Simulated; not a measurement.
Profile along the C–C line in hypothetical C (space group Pm-3n)

hypothetical C (space group Pm-3n)

```
C
1.0
    3.87676     0.00000     0.00000
    0.00000     3.87676     0.00000
    0.00000     0.00000     3.87676
C
8
Direct
  0.25000   0.00000   0.50000
  0.75000   0.00000   0.50000
  0.00000   0.50000   0.25000
  0.00000   0.50000   0.75000
  0.50000   0.25000   0.00000
  0.50000   0.75000   0.00000
  0.00000   0.00000   0.00000
  0.50000   0.50000   0.50000
```

Fields along a shortest C–C line of a {100} plane (1.94 Å), from C to C, interpolated on the slice's grid (28 points along the 3.88 Å cell edge). These are PBE (plane waves to 420 eV, PAW, scalar-relativistic) values and carry that method's errors. k mesh 12×12×12. Inside the PAW spheres the values are not all-electron values, and peaks at nuclei hang on which shells count as valence. C was placed on the given prototype; in this space group it isn't among the measured cells at hand, so it is a hypothetical phase, unless it forms under other conditions; the measured ambient cells at hand have space group No. 194 or 225 or 227. C was relaxed with its symmetry unable to fall.

| distance from C (Å) | valence electron density (e/Å³) | electron localisation function |
|---|---|---|
| 0.00 | 1.37 | x |
| 0.10 | 1.41 | x |
| 0.19 | 1.50 | x |
| 0.29 | 1.56 | x |
| 0.39 | 1.52 | x |
| 0.48 | 1.36 | 0.77 |
| 0.58 | 1.16 | 0.81 |
| 0.68 | 0.95 | 0.79 |
| 0.78 | 0.79 | 0.73 |
| 0.87 | 0.69 | 0.65 |
| 0.97 | 0.65 | 0.60 |
| 1.07 | 0.69 | 0.65 |
| 1.16 | 0.79 | 0.73 |
| 1.26 | 0.95 | 0.79 |
| 1.36 | 1.16 | 0.81 |
| 1.46 | 1.36 | 0.77 |
| 1.55 | 1.52 | x |
| 1.65 | 1.56 | x |
| 1.75 | 1.50 | x |
| 1.84 | 1.41 | x |
| 1.94 | 1.37 | x |

x: too close to a nucleus for the ELF to mean much.

Density on the C–C line (1.94 Å) at its midpoint: 0.65 e/Å³. ELF at that point: 0.60.
